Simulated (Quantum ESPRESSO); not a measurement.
```
HfO2
1.0
    4.81353     0.00000     0.00000
    0.00000     4.81353     0.00000
    0.00000     0.00000     3.20542
Hf O
2 4
Direct
  0.00000   0.00000   0.00000
  0.50000   0.50000   0.50000
  0.19496   0.80504   0.50000
  0.80504   0.19496   0.50000
  0.69496   0.69496   0.00000
  0.30504   0.30504   0.00000
```
The cell comes from the Materials Project (a computed structure). It is HfO2 in P4₂/mnm; whether this form has been observed was not checked. Stability against distortions was not tested. The run has no spin polarisation.

A lattice sum over point charges, one formal value an element (Hf +4, O -2), with no Sternheimer factor, costs far less than a self-consistent run. Taken along the main axis of each site's self-consistent tensor, it gives:

| site | V along that axis, point charges (a.u.) |
|---|---|
| Hf (atoms 1, 2) | 0.014 |
| O (atoms 3, 4, 5, 6) | -0.159 |

Problem. How do the values of a PBE PAW density (pw.x of a modified build of Quantum ESPRESSO, JTH datasets) with the all-electron reconstruction of Petrilli and co-workers compare?

Solution. 
```tsv
site	Vzz, PAW (a.u.)	PAW over point charges
Hf	1.536	110
O	-0.156	1.0
```
  Cores are frozen. Against all-electron runs on small test molecules, this scheme's |Vzz| missed by −2 to +6 % on O. Hf had no test against all-electron runs. Spin–orbit coupling is left out, a limit on Hf.
